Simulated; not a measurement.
Given:

Li$_{2}$ZnCl$_{4}$:
```yaml
crystal:
  lattice:
    - [0.00000, 5.15850, 5.15850]
    - [5.15850, 0.00000, 5.15850]
    - [5.15850, 5.15850, 0.00000]
  atoms:
    - { symbol: Li, position: [0.62500, 0.62500, 0.12500] }
    - { symbol: Li, position: [0.62500, 0.12500, 0.62500] }
    - { symbol: Li, position: [0.62500, 0.62500, 0.62500] }
    - { symbol: Li, position: [0.12500, 0.62500, 0.62500] }
    - { symbol: Zn, position: [0.00000, 0.00000, 0.00000] }
    - { symbol: Zn, position: [0.25000, 0.25000, 0.25000] }
    - { symbol: Cl, position: [0.86615, 0.37795, 0.37795] }
    - { symbol: Cl, position: [0.87205, 0.87205, 0.38385] }
    - { symbol: Cl, position: [0.37795, 0.86615, 0.37795] }
    - { symbol: Cl, position: [0.87205, 0.87205, 0.87205] }
    - { symbol: Cl, position: [0.37795, 0.37795, 0.37795] }
    - { symbol: Cl, position: [0.87205, 0.38385, 0.87205] }
    - { symbol: Cl, position: [0.37795, 0.37795, 0.86615] }
    - { symbol: Cl, position: [0.38385, 0.87205, 0.87205] }
```

This is the r²SCAN-relaxed structure.

All from the unnamed program at the r²SCAN level (PAW), unless another level is named. Estimate the Bader charges.

Li +0.91, Zn +1.20, Cl -0.76 e.

Space group Fd-3m (spinel). The first step of the workflow began from a Materials Project structure, measured or hypothetical; the Crystallography Open Database files this formula in space group No. 227, but the cells were not matched. Its standing as an ambient phase is unchecked. Symmetry was held in the r²SCAN relaxation; its stability against distortions is not shown here.

Potentials: the later of the program's two PAW sets.
